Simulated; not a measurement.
Consider the following.

ZrO2:
```cif
data_O8Zr4
_chemical_formula_sum 'Zr4 O8'
_space_group_name_H-M_alt 'P 1'
_space_group_IT_number 1
_cell_length_a 7.67455
_cell_length_b 3.44666
_cell_length_c 5.41854
_cell_angle_alpha 90.000
_cell_angle_beta 90.000
_cell_angle_gamma 90.000
loop_
_space_group_symop_operation_xyz
  'x, y, z'
loop_
_atom_site_label
_atom_site_type_symbol
_atom_site_fract_x
_atom_site_fract_y
_atom_site_fract_z
_atom_site_occupancy
Zr1 Zr 0.83069 0.25000 0.14453 1
Zr2 Zr 0.16931 0.75000 0.85547 1
Zr3 Zr 0.66931 0.75000 0.64453 1
Zr4 Zr 0.33069 0.25000 0.35547 1
O1 O 0.10994 0.25000 0.10810 1
O2 O 0.89006 0.75000 0.89190 1
O3 O 0.39006 0.75000 0.60810 1
O4 O 0.60994 0.25000 0.39190 1
O5 O 0.35644 0.75000 0.12992 1
O6 O 0.64356 0.25000 0.87008 1
O7 O 0.14356 0.25000 0.62992 1
O8 O 0.85644 0.75000 0.37008 1
```

This is the r²SCAN-relaxed structure.

Task: All from plane-wave PAW r²SCAN, unless another level is named. Give the Bader charges.

Result: Zr +2.68, O -1.36 to -1.31 e.

Space group Pnma. The first step of the workflow began from a Materials Project structure, measured or hypothetical; the Crystallography Open Database copy checked does not list it. It is not the phase usual at ambient conditions (space group No. 14). Symmetry was held in the r²SCAN relaxation; its stability against distortions is not shown here. The run is not spin-polarised.

Potentials: the later of the program's two PAW sets.
